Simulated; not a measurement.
Input file for the unnamed code:

Unnamed-code input:
```yaml
crystal:
  lattice:
    - [3.3507176524, 0.0, 0.0]
    - [-1.6753588262, 2.9018066079, 0.0]
    - [0.0, 0.0, 5.6374773536]
  atoms:
    - { symbol: Ti, position: [0.0, 0.0, 0.0] }
    - { symbol: S, position: [0.6666666667, 0.3333333333, 0.252719109] }
    - { symbol: S, position: [0.3333333333, 0.6666666667, 0.747280891] }
kpoints:
  mp_grid: { grid: [20, 20, 11] }
hamiltonian:
  xc: pbesol
  pseudopotentials: { paw: { folder: ./paw }, kind: paw }
scf:
  occupations: { method: fermi_dirac, width: 0.1 }
elastic: { mode: relaxed_ion, stencil: two_point, amplitude: 0.005, f_tol: 0.0005 }
```

Output (shortened):

```
Pseudopotentials: kind: paw
Pseudopotential: Ti, paw, valence charge 12
Pseudopotential: S, paw, valence charge 6
Functional definition: PBEsol
Crystal: 3 atoms, lattice volume = 54.814 Å³
Basis set: ecut = 420 eV, 1099 PW (Γ), exchange–correlation on 48×48×80 points (8 copies of the dense FFT grid, shifted against one another)
Bands: 16, of which v1, the nominal top of the filled ones, is band 12 counted from 1 (11 counted from 0)
Symmetry: 12 space group operations
Space group: P-3m1 (ITA 164), of the structure as read, at distance tolerance 3.8e-5 Å
k-points: 429 of 4400
PAW frozen core: Ti, regenerated for the run's functional, and the local potential with it
PAW frozen core: S, regenerated for the run's functional, and the local potential with it
Initial density: superposition of atomic densities (chi_scale 0.1, normalization cell, long waves kept (reshape's long-wave potential 0.06 eV rms))
Initial wavefunctions: pseudopotential atomic-orbital guess
Eigensolver: davidson
Functional: x = pbesol(κ = 0.804, μ = 0.12345679012345678), c = pbesol(β = 0.046)
all-band conjugate gradients solve this SCF's bands
the search or the solves at the SCF's close seem to have found levels that the self-consistency loop had missed (the run counts 1) …
SCF 1 converged in 13 iterations: F = -4247.758167 eV  dr2 = 7.83e-14
relax step   1: F+E_penalty+E_count = -4247.75816654 eV  Δ(F+E_penalty+E_count) = +0.000e0 eV  max|allowed force component| = 9.797e-3 eV/Å  Δτ_max = 0.0000 Å  (13 SCF iters, accepted)
Crystal: 3 atoms, lattice volume = 54.814 Å³
Initial density: handed on by an earlier stage of this run
Initial wavefunctions: pseudopotential atomic-orbital guess (no wavefunctions were taken with the density)
SCF 2 converged in 11 iterations: F = -4247.758174 eV  dr2 = 2.73e-14
relax step   2: F+E_penalty+E_count = -4247.75817378 eV  Δ(F+E_penalty+E_count) = -7.231e-6 eV  max|allowed force component| = 1.459e-3 eV/Å  Δτ_max = 0.0009 Å  (11 SCF iters, accepted)
density extrapolation: transplant  |δρ|_rms = 3.056e-2 e/Å³  SAD shift = 5.435e-5 e/Å³
Crystal: 3 atoms, lattice volume = 54.814 Å³
Initial wavefunctions: those handed on with the density
SCF 3 converged in 11 iterations: F = -4247.758174 eV  dr2 = 6.12e-19
relax step   3: F+E_penalty+E_count = -4247.75817394 eV  Δ(F+E_penalty+E_count) = -1.642e-7 eV  max|allowed force component| = 7.024e-7 eV/Å  Δτ_max = 0.0001 Å  (11 SCF iters, accepted)
Crystal: 3 atoms, lattice volume = 54.814 Å³
SCF 4 converged in 14 iterations: F = -4247.758174 eV  dr2 = 2.30e-19
Crystal: 3 atoms, lattice volume = 54.540 Å³
Basis set: ecut = 420 eV, 1091 PW (Γ), exchange–correlation on 48×48×80 points (8 copies of the dense FFT grid, shifted against one another)
Symmetry: 4 space group operations
k-points: 1161 of 4400
SCF 5 converged in 11 iterations: F = -4247.757482 eV  dr2 = 6.40e-14
relax step   1: F+E_penalty+E_count = -4247.75748223 eV  Δ(F+E_penalty+E_count) = +0.000e0 eV  max|allowed force component| = 4.596e-2 eV/Å  Δτ_max = 0.0000 Å  (11 SCF iters, accepted)
density extrapolation: transplant  |δρ|_rms = 3.064e-2 e/Å³  SAD shift = 1.804e-3 e/Å³
Crystal: 3 atoms, lattice volume = 54.540 Å³
SCF 6 converged in 9 iterations: F = -4247.757666 eV  dr2 = 2.10e-14
relax step   2: F+E_penalty+E_count = -4247.75766599 eV  Δ(F+E_penalty+E_count) = -1.838e-4 eV  max|allowed force component| = 5.656e-3 eV/Å  Δτ_max = 0.0037 Å  (9 SCF iters, accepted)
density extrapolation: transplant  |δρ|_rms = 3.060e-2 e/Å³  SAD shift = 2.380e-4 e/Å³
Crystal: 3 atoms, lattice volume = 54.540 Å³
SCF 7 converged in 7 iterations: F = -4247.757670 eV  dr2 = 2.08e-14
relax step   3: F+E_penalty+E_count = -4247.75766993 eV  Δ(F+E_penalty+E_count) = -3.944e-6 eV  max|allowed force component| = 2.190e-3 eV/Å  Δτ_max = 0.0005 Å  (7 SCF iters, accepted)
density extrapolation: transplant  |δρ|_rms = 3.060e-2 e/Å³  SAD shift = 1.529e-4 e/Å³
Crystal: 3 atoms, lattice volume = 54.540 Å³
SCF 8 converged in 7 iterations: F = -4247.757671 eV  dr2 = 2.30e-14
relax step   4: F+E_penalty+E_count = -4247.75767067 eV  Δ(F+E_penalty+E_count) = -7.376e-7 eV  max|allowed force component| = 1.719e-5 eV/Å  Δτ_max = 0.0003 Å  (7 SCF iters, accepted)
Crystal: 3 atoms, lattice volume = 54.540 Å³
SCF 9 converged in 11 iterations: F = -4247.757671 eV  dr2 = 2.47e-18
Crystal: 3 atoms, lattice volume = 55.088 Å³
SCF 10 converged in 11 iterations: F = -4247.757293 eV  dr2 = 6.52e-14
relax step   1: F+E_penalty+E_count = -4247.75729327 eV  Δ(F+E_penalty+E_count) = +0.000e0 eV  max|allowed force component| = 4.473e-2 eV/Å  Δτ_max = 0.0000 Å  (11 SCF iters, accepted)
density extrapolation: transplant  |δρ|_rms = 3.050e-2 e/Å³  SAD shift = 1.834e-3 e/Å³
Crystal: 3 atoms, lattice volume = 55.088 Å³
SCF 11 converged in 9 iterations: F = -4247.757475 eV  dr2 = 2.61e-14
relax step   2: F+E_penalty+E_count = -4247.75747543 eV  Δ(F+E_penalty+E_count) = -1.822e-4 eV  max|allowed force component| = 1.950e-3 eV/Å  Δτ_max = 0.0038 Å  (9 SCF iters, accepted)
density extrapolation: transplant  |δρ|_rms = 3.053e-2 e/Å³  SAD shift = 8.675e-5 e/Å³
Crystal: 3 atoms, lattice volume = 55.088 Å³
SCF 12 converged in 11 iterations: F = -4247.757476 eV  dr2 = 5.10e-19
relax step   3: F+E_penalty+E_count = -4247.75747579 eV  Δ(F+E_penalty+E_count) = -3.607e-7 eV  max|allowed force component| = 6.327e-6 eV/Å  Δτ_max = 0.0002 Å  (11 SCF iters, accepted)
Crystal: 3 atoms, lattice volume = 55.088 Å³
SCF 13 converged in 12 iterations: F = -4247.757476 eV  dr2 = 1.68e-18
Crystal: 3 atoms, lattice volume = 54.540 Å³
SCF 14 converged in 12 iterations: F = -4247.757547 eV  dr2 = 3.12e-15
relax step   1: F+E_penalty+E_count = -4247.75754676 eV  Δ(F+E_penalty+E_count) = +0.000e0 eV  max|allowed force component| = 8.525e-2 eV/Å  Δτ_max = 0.0000 Å  (12 SCF iters, accepted)
density extrapolation: transplant  |δρ|_rms = 3.068e-2 e/Å³  SAD shift = 3.186e-3 e/Å³
Crystal: 3 atoms, lattice volume = 54.540 Å³
SCF 15 converged in 9 iterations: F = -4247.758101 eV  dr2 = 5.17e-14
relax step   2: F+E_penalty+E_count = -4247.75810122 eV  Δ(F+E_penalty+E_count) = -5.545e-4 eV  max|allowed force component| = 7.782e-4 eV/Å  Δτ_max = 0.0066 Å  (9 SCF iters, accepted)
density extrapolation: transplant  |δρ|_rms = 3.061e-2 e/Å³  SAD shift = 2.882e-5 e/Å³
Crystal: 3 atoms, lattice volume = 54.540 Å³
SCF 16 converged in 10 iterations: F = -4247.758101 eV  dr2 = 2.77e-18
relax step   3: F+E_penalty+E_count = -4247.75810127 eV  Δ(F+E_penalty+E_count) = -4.646e-8 eV  max|allowed force component| = 3.199e-6 eV/Å  Δτ_max = 0.0001 Å  (10 SCF iters, accepted)
Crystal: 3 atoms, lattice volume = 54.540 Å³
SCF 17 converged in 12 iterations: F = -4247.758101 eV  dr2 = 1.73e-18
Crystal: 3 atoms, lattice volume = 55.088 Å³
SCF 18 converged in 11 iterations: F = -4247.757422 eV  dr2 = 5.40e-14
relax step   1: F+E_penalty+E_count = -4247.75742188 eV  Δ(F+E_penalty+E_count) = +0.000e0 eV  max|allowed force component| = 8.460e-2 eV/Å  Δτ_max = 0.0000 Å  (11 SCF iters, accepted)
density extrapolation: transplant  |δρ|_rms = 3.045e-2 e/Å³  SAD shift = 3.128e-3 e/Å³
Crystal: 3 atoms, lattice volume = 55.088 Å³
SCF 19 converged in 9 iterations: F = -4247.757979 eV  dr2 = 6.27e-14
relax step   2: F+E_penalty+E_count = -4247.75797925 eV  Δ(F+E_penalty+E_count) = -5.574e-4 eV  max|allowed force component| = 1.161e-3 eV/Å  Δτ_max = 0.0065 Å  (9 SCF iters, accepted)
density extrapolation: transplant  |δρ|_rms = 3.052e-2 e/Å³  SAD shift = 4.351e-5 e/Å³
Crystal: 3 atoms, lattice volume = 55.088 Å³
SCF 20 converged in 11 iterations: F = -4247.757979 eV  dr2 = 6.77e-19
relax step   3: F+E_penalty+E_count = -4247.75797936 eV  Δ(F+E_penalty+E_count) = -1.044e-7 eV  max|allowed force component| = 5.020e-6 eV/Å  Δτ_max = 0.0001 Å  (11 SCF iters, accepted)
Crystal: 3 atoms, lattice volume = 55.088 Å³
SCF 21 converged in 12 iterations: F = -4247.757979 eV  dr2 = 1.74e-18
Crystal: 3 atoms, lattice volume = 54.814 Å³
SCF 22 converged in 10 iterations: F = -4247.757805 eV  dr2 = 1.82e-14
relax step   1: F+E_penalty+E_count = -4247.75780458 eV  Δ(F+E_penalty+E_count) = +0.000e0 eV  max|allowed force component| = 4.594e-2 eV/Å  Δτ_max = 0.0000 Å  (10 SCF iters, accepted)
density extrapolation: transplant  |δρ|_rms = 3.057e-2 e/Å³  SAD shift = 1.807e-3 e/Å³
Crystal: 3 atoms, lattice volume = 54.814 Å³
SCF 23 converged in 8 iterations: F = -4247.758057 eV  dr2 = 4.95e-14
relax step   2: F+E_penalty+E_count = -4247.75805685 eV  Δ(F+E_penalty+E_count) = -2.523e-4 eV  max|allowed force component| = 1.978e-2 eV/Å  Δτ_max = 0.0038 Å  (8 SCF iters, accepted)
density extrapolation: transplant  |δρ|_rms = 3.056e-2 e/Å³  SAD shift = 1.342e-3 e/Å³
Crystal: 3 atoms, lattice volume = 54.814 Å³
SCF 24 converged in 8 iterations: F = -4247.758114 eV  dr2 = 2.82e-14
relax step   3: F+E_penalty+E_count = -4247.75811391 eV  Δ(F+E_penalty+E_count) = -5.707e-5 eV  max|allowed force component| = 7.973e-4 eV/Å  Δτ_max = 0.0028 Å  (8 SCF iters, accepted)
density extrapolation: transplant  |δρ|_rms = 3.057e-2 e/Å³  SAD shift = 3.439e-5 e/Å³
Crystal: 3 atoms, lattice volume = 54.814 Å³
SCF 25 converged in 10 iterations: F = -4247.758114 eV  dr2 = 2.71e-18
relax step   4: F+E_penalty+E_count = -4247.75811397 eV  Δ(F+E_penalty+E_count) = -5.866e-8 eV  max|allowed force component| = 2.266e-6 eV/Å  Δτ_max = 0.0001 Å  (10 SCF iters, accepted)
Crystal: 3 atoms, lattice volume = 54.814 Å³
SCF 26 converged in 12 iterations: F = -4247.758114 eV  dr2 = 2.05e-18
Crystal: 3 atoms, lattice volume = 54.814 Å³
SCF 27 converged in 10 iterations: F = -4247.757801 eV  dr2 = 1.88e-14
relax step   1: F+E_penalty+E_count = -4247.75780135 eV  Δ(F+E_penalty+E_count) = +0.000e0 eV  max|allowed force component| = 4.652e-2 eV/Å  Δτ_max = 0.0000 Å  (10 SCF iters, accepted)
density extrapolation: transplant  |δρ|_rms = 3.057e-2 e/Å³  SAD shift = 3.199e-3 e/Å³
Crystal: 3 atoms, lattice volume = 54.814 Å³
SCF 28 converged in 9 iterations: F = -4247.758113 eV  dr2 = 6.09e-15
relax step   2: F+E_penalty+E_count = -4247.75811275 eV  Δ(F+E_penalty+E_count) = -3.114e-4 eV  max|allowed force component| = 1.149e-3 eV/Å  Δτ_max = 0.0068 Å  (9 SCF iters, accepted)
density extrapolation: transplant  |δρ|_rms = 3.056e-2 e/Å³  SAD shift = 5.703e-5 e/Å³
Crystal: 3 atoms, lattice volume = 54.814 Å³
SCF 29 converged in 11 iterations: F = -4247.758113 eV  dr2 = 6.25e-19
relax step   3: F+E_penalty+E_count = -4247.75811290 eV  Δ(F+E_penalty+E_count) = -1.484e-7 eV  max|allowed force component| = 9.990e-6 eV/Å  Δτ_max = 0.0001 Å  (11 SCF iters, accepted)
Crystal: 3 atoms, lattice volume = 54.814 Å³
SCF 30 converged in 13 iterations: F = -4247.758113 eV  dr2 = 7.07e-19
SCF converged after 14 iterations
Stability not checked: this state was not tested for a lower state beside it, because too few of the mixer's solves of this state at the end of the SCF gave a …
Free energy (F): -4247.758174 eV
Harris-Foulkes:  -4247.758174 eV  (|F-HF|=1.82e-12)
Internal energy: -4247.737690 eV  (E = F + TS)
E sigma→0 (E₀):  -4247.747932 eV
Entropy (-TS):   -0.020484 eV (-6.828 meV/atom)
Fermi energy:    8.253909 eV
--- Per-component energies (eV) ---
  E_band       = -201.497158
  E_kinetic    = 490.795778
  E_local      = -1600.658096  (includes V_loc(G=0)·N_el)
  E_nonlocal   = 129.990396
  E_hartree    = 640.114688
  E_xc         = -291.935732
  E_vxc        = -311.035656  (∫ρ·V_xc dr)
  E_paw        = -2200.589822  (= ΣΔE_a)
  E_vpaw       = -190.818883  (= ΣTr[D̂ρ^β])
  E_aug_tail   = -0.000074  (compensation charges beyond the density's cutoff)
  E_ewald      = -1415.718112
  E_core_change = 0.263283  (= ΣΔE_core)
  E_smearing   = -0.020484  (= −TS)
  E_closure    = 0.000000  (closes the sum)
  Σ components = -4247.758174   (vs F -4247.758174, Δ=0.00e0)
--- Forces (eV/Å), atoms counted from 1 ---
  atom   1  Ti     0.00000000     0.00000000     0.00000000
  atom   2  S      0.00000000     0.00000000    -0.00000070
  atom   3  S      0.00000000     0.00000000     0.00000070
  max |Σ_I F_I| component: 0.0 eV/Å
--- Stress (GPa, compression-positive) ---
       -0.059499       0.000000       0.000000
        0.000000      -0.059499       0.000000
        0.000000       0.000000      -0.038593
  P = ⅓ Tr σ = -0.0525 GPa (-0.525 kbar)
  The stress holds the Pulay correction. Without it, at fixed plane waves, as pw.x and ABINIT print it: P = -0.0880 GPa
  The stress includes an estimate of the error left by incomplete SCF convergence (largest component  0.0000 GPa; it does not cover the PAW one-centre terms).
--- Band table (eV; the first three rows and the last of 429) ---
  k-point 0: bands = ["-48.9055", "-25.2637", "-25.2072", "-25.2072", "-5.6643", "-3.8489", "2.6666", "5.5533", "5.5533", "8.3282", "8.5228", "8.5228", "8.8586", "8.8586", "9.1766", "11.9289"]
  k-point 1: bands = ["-48.9055", "-25.2637", "-25.2072", "-25.2072", "-5.6412", "-3.8941", "2.7552", "5.5571", "5.5571", "8.0582", "8.5057", "8.5057", "8.8572", "8.8572", "9.3354", "11.9567"]
  k-point 2: bands = ["-48.9055", "-25.2638", "-25.2072", "-25.2072", "-5.5739", "-4.0190", "3.0094", "5.5673", "5.5673", "7.5101", "8.4611", "8.4611", "8.8532", "8.8532", "9.5703", "12.0313"]
  k-point 428: bands = ["-48.8875", "-25.3277", "-25.3102", "-25.2265", "-3.6172", "-3.5625", "3.6516", "3.7332", "4.4314", "5.1328", "6.0080", "6.1035", "9.5651", "9.8683", "9.9120", "12.0263"]
  band table: 16 of 16 bands, residual norms ≤ 1.0e-3 eV
--- Elastic constants: 3 strain directions × 2 members + reference (group order 12) ---
  dense FFT box of the reference and of every strained cell: 24×24×40
  strains applied: 11, 33, 23; error gains …
  reference relaxed by the batch: 3 steps …
  largest displacement 7.6e-4 Å; the constants are those of the deck's cell at these positions:
  atoms:
    - { symbol: Ti, position: [0.0, 0.0, 0.0] }
    - { symbol: S, position: [0.6666666666666667, 0.33333333333333337, 0.25285303884133115] }
    - { symbol: S, position: [0.33333333333333337, 0.6666666666666667, 0.7471469611586686] }
  C = ∂σ_k/∂η_j (tension-positive GPa; Voigt order 11 22 33 23 13 12):
       140.318     26.747      7.484      2.987      0.000      0.000
        26.747    140.318      7.484     -2.987      0.000      0.000
         7.499      7.499     30.877      0.000      0.000      0.000
         2.993     -2.993      0.000     13.878      0.000      0.000
         0.000      0.000      0.000      0.000     13.878      2.993
         0.000      0.000      0.000      0.000      2.987     56.786
  reference stress σ⁰ (GPa):      0.059      0.059      0.039      0.000      0.000      0.000
  moduli (Voigt/Reuss/Hill, GPa): K = 43.89/25.38/34.63   G = 34.89/21.41/28.15   E = 66.45   ν = 0.180
  mechanically stable: yes (min eigenvalue of sym C = 13.67 GPa)
  strain η (Voigt 11):  stress-route row diagonal C_11 = 140.32 GPa, energy-path curvature d²(F+E_count+ΔE)/dδ²/Ω₀ = 140.31 GPa
         δ    σ_11 (GPa)             F (eV)   n_scf  n_hpsi   n_pw
    -5.000e-3      -0.6503       -4247.7576707      11  394563   1092   relax 4 steps, max|allowed force component| 1.72e-5 eV/Å
     5.000e-3       0.7528       -4247.7574758      12  411225   1100   relax 3 steps, max|allowed force component| 6.33e-6 eV/Å
  strain η (Voigt 33):  stress-route row diagonal C_33 = 30.88 GPa, energy-path curvature d²(F+E_count+ΔE)/dδ²/Ω₀ = 30.84 GPa
         δ    σ_33 (GPa)             F (eV)   n_scf  n_hpsi   n_pw
    -5.000e-3      -0.1256       -4247.7581013      12  152474   1099   relax 3 steps, max|allowed force component| 3.20e-6 eV/Å
     5.000e-3       0.1832       -4247.7579794      12  150976   1111   relax 3 steps, max|allowed force component| 5.02e-6 eV/Å
  strain η (Voigt 23):  stress-route row diagonal C_44 = 13.88 GPa, energy-path curvature d²(F+E_count+ΔE)/dδ²/Ω₀ = 13.86 GPa
         δ    σ_23 (GPa)             F (eV)   n_scf  n_hpsi   n_pw
    -5.000e-3      -0.0686       -4247.7581140      12  411491   1099   relax 4 steps, max|allowed force component| 2.27e-6 eV/Å
     5.000e-3       0.0701       -4247.7581129      13  429690   1099   relax 3 steps, max|allowed force component| 9.99e-6 eV/Å
```

Cost: about 16 core-minutes (a rough figure) on shared cores.

The cell was relaxed with PBEsol under the symmetry of its start. The run is not spin-polarised. A crystal of weakly bound layers computed without a dispersion correction: the cell and the soft elastic constants depend strongly on that. As this level gives no gap, shear constants depend on the k-mesh and smearing (Fermi–Dirac, 0.1 eV here).

Potentials: the earlier of the program's two PAW sets. The files were generated under PBE; for other functionals the program regenerates the frozen cores, and for LDA and PBEsol the local potential too.

The unnamed code is a plane-wave DFT program.
